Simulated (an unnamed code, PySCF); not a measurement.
### Question
A design asks for atomisation energy 590 to 850 kcal/mol (CCSD(T)/CBS(cc-pVTZ,cc-pVQZ) + [CCSDT(Q) - CCSD(T)]/cc-pVDZ + core + X2C, the unnamed code); highest occupied level -9 to -6.3 eV (PBE0/def2-TZVPD, PySCF). Name one substance that qualifies.

### Answer
Several could match; one that does by calculation:

| substance | atomisation energy | highest occupied level | conditions |
|---|---|---|---|
| H4BFN2 (SMILES NB(N)F) | 765.7 kcal/mol | -7.21 eV | electronic, to ground-state atoms. No spin-orbit coupling; gas phase, geometry B3LYP-D3(BJ)/def2-TZVP for the atomisation energy and B3LYP-D3(BJ)/def2-SVP for the level |

Stability and synthesis are not judged here.
